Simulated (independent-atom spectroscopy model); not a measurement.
## BiPtPb₃: electron backscattering and penetration

Material: BiPtPb₃, density 11.921 g/cm³ (from a DFT-relaxed cell). Monte Carlo simulation with 6000 electron tracks, free-atom Dirac elastic cross sections and the Joy-Luo stopping power; no straggling, secondaries or channelling.

Beam tilt 0° from the normal.

| beam (keV) | backscatter coefficient | mean exit energy / beam energy | depth holding 99 % of tracks (nm) | median deposition depth (nm) | radius holding 90 % of exits (nm) |
| --- | --- | --- | --- | --- | --- |
| 2 | 0.45 | 0.73 | 38 | 10 | 15 |
| 5 | 0.47 | 0.74 | 120 | 32 | 54 |
| 25 | 0.49 | 0.78 | 1200 | 340 | 620 |

Run: 0.95 s of CPU time on 1 thread of Intel(R) Xeon(R) Processor @ 2.60GHz (shared host), peak memory 0.87 GiB.
